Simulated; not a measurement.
# Pa3Re

Computed with an electronic-structure code (plane waves, PAW, 420 eV cutoff): PBE, scalar-relativistic, collinear spin, 8×8×8 k-mesh, Gaussian smearing of 0.05 eV; PAW files: the program's generated set soft_2.

```yaml
crystal:
  lattice:
    - [0.00000, 3.53660, 3.53660]
    - [3.53660, 0.00000, 3.53660]
    - [3.53660, 3.53660, 0.00000]
  atoms:
    - { symbol: Pa, position: [0.25000, 0.25000, 0.25000] }
    - { symbol: Pa, position: [0.75000, 0.75000, 0.75000] }
    - { symbol: Pa, position: [0.50000, 0.50000, 0.50000] }
    - { symbol: Re, position: [0.00000, 0.00000, 0.00000] }
```

The chain of runs began from a structure of the Materials Project database, expanded in volume; all values here are this work's own. Such entries can be computed or ordered models and not known phases.

Magnetic state: ferromagnetic, site spin moments Pa 0.24, 0.27; Re 0.06 μB.

The cell is relaxed to zero pressure at this level.

Path: Γ–X–U | K–Γ–L–W–X, with Γ = (0.000, 0.000, 0.000), X = (0.500, 0.000, 0.500), U = (0.625, 0.250, 0.625), K = (0.375, 0.375, 0.750), L = (0.500, 0.500, 0.500), W = (0.500, 0.250, 0.750) in reciprocal vectors of the calculation's cell.

Bands as a text map, energy in eV from the Fermi level (dashes), each leg drawn with the same width, + spin up, o spin down, # both:
```
  2.86 |o##o#+   ++###oo####o#ooo#oooo##############++  
  2.57 |#####  ooooo###############################ooooo
  2.29 |#########################oo###########+++#######
  2.00 |##############################+ ++##############
  1.71 |#+###oooooo##############+####ooo############ooo
  1.43 |#####+++++#######o#################+o#   +##++++
  1.14 |++####oooo##+ ++++ ###+++###########+      +#ooo
  0.86 | o+###################   #+#o      #############
  0.57 |#######oo######## o#o ###  ############++++###oo
  0.29 |##oo #########################++++#o o##########
  0.00 |++#+#o#o###########+##+++-++o+########+--o####oo
 -0.29 |o#oo ##+########+###++#oo#o +o   ###########+##+
 -0.57 |##++#+      ++++#+#  ####+#o +ooo+ o##++#++o#+  
 -0.86 | ## +           ## ###+ +# #o +++ o##    ##+    
 -1.14 |  #  ####o   o##oo o+#   o#o#    o#  #ooo++o o##
 -1.43 |   # oo+###o####++## #   + +##oo## o##++#oo+###+
 -1.71 |  # ######+##+  o## #        ###################
 -2.00 |     +##########+o#oo     #   #######      #####
 -2.29 |   o#         ++#+o++      o  ####o       #+    
 -2.57 |   + #     oo###+###       +##    ##o   o#      
 -2.86 |     oo####++    o+#        o      #############
 -3.14 |   ###+      ooo#+#         +       +++++#o     
 -3.43 |    o+#  oo##+++   ##      # o####        +#oo  
 -3.71 |  #o#  ##++         #     #  +    #o        ++##
 -4.00 |o##+ o          o##o #ooo#  #      +######      
 -4.29 |++ o +o    o####+  +  +++  o              ##o   
 -4.57 |   +  +####+        o      +                +###
 -4.86 |                    +     o                     
        Γ      X      UK       Γ       L       W       X
```

(1) By these bands, is it a metal or an insulator, and if it has a gap, where are the band edges on this path?

Answer:

(1) A metal: bands cross the Fermi level.

These numbers lack spin–orbit coupling. The run wasn't fully tested for a lower electronic state. Site moments are of spin, integrated over atomic spheres.

Time and hardware: the run behind this (4 atoms in its input, 2 SCF iterations) took 1.9 min on 2 threads (processor not recorded). The command was `dft run input.yaml --threads 2 --pin off --max-ram 2662MiB --backend cpu --events-out ev --progress --plain --runs-dir out`. The program was a development build.
